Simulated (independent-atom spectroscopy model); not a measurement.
Calculated thin-foil intensities (RBEB ionisation, xraylib yields and rates) for an ideal detector. Only a fixed set of main lines is modelled (Kα, Kβ; from Sc Lℓ, Lη, Lα, Lβ1-4,6,15, Lγ1-3; from Gd Mα and Mβ, which are rough), and Siegbahn partners within 80 eV are merged at their weighted mean. Lines under 0.5 % are left out. Conditions: 200 keV beam, spectrum up to 20 keV.

**Question.** Every element of the compound shows at least one peak. Which elements are present, and in what ratio?

| energy (keV) | relative intensity |
| --- | --- |
| 0.277 | 20.4 |
| 1.239 | 63.7 |
| 1.272 | 24.7 |
| 5.546 | 4.2 |
| 6.269 | 100.0 |
| 6.284 | 1.2 |
| 6.940 | 8.6 |
| 6.977 | 44.3 |
| 7.097 | 12.1 |
| 7.116 | 0.98 |
| 7.367 | 16.9 |
| 8.105 | 7.7 |
| 8.413 | 5.0 |

In this model the signal per atom, relative to the largest, is 0.407 for the peak at 0.277, 1.00 for the peak at 6.269.

**Answer.** Tb₂C. Assignments: 0.277 C Kα1,2, 1.239 Tb Mα1,2, 1.272 Tb Mβ, 5.546 Tb Lℓ, 6.269 Tb Lα1,2, 6.284 Tb Lη, 6.940 Tb Lβ4, 6.977 Tb Lβ1, 7.097 Tb Lβ3, 7.116 Tb Lβ6, 7.367 Tb Lβ2,15, 8.105 Tb Lγ1, 8.413 Tb Lγ2,3. Intensity over signal per atom gives C 20.4/0.407 ≈ 50, Tb 100.0/1.00 ≈ 100, in the ratio 1 : 2.
